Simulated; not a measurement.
Si (hcp (Mg type), P6_3/mmc) at seven volumes, DFT-PBEsol with PAW potentials, shape and atoms relaxed at each. One row is withheld.

| V (Å³/atom) | P (GPa) |
|---|---|
| 12.689 | 11.23 |
| 13.108 | 6.84 |
| 13.526 | 3.09 |
| 13.944 | 0.00 |
| 14.363 | ? |
| 14.781 | -4.89 |
| 15.199 | -6.79 |

Problem. Fit the shown pressures and predict the withheld one.

Solution. Third-order Birch–Murnaghan: P = (3/2)B₀(x^(7/2) − x^(5/2))[1 + (3/4)(B′ − 4)(x − 1)] with x = (V₀/V)^(2/3). Least squares on the six rows gives V₀ = 13.942 Å³/atom, B₀ = 95.89 GPa, B′ = 4.62. At V = 14.363, x = 0.9804 and P = -2.66 GPa. The run itself gave -2.58 GPa.

The start of the workflow was typed in or built on a structure type; the Crystallography Open Database copy checked does not list it. It is not the phase usual at ambient conditions (space group No. 227). The cell was relaxed with PBEsol under the symmetry of its start; whether a distortion lowers the energy is not shown.

Potentials: the earlier of the program's two PAW sets. The files were generated under PBE; for other functionals the program regenerates the frozen cores, and for LDA and PBEsol the local potential too.
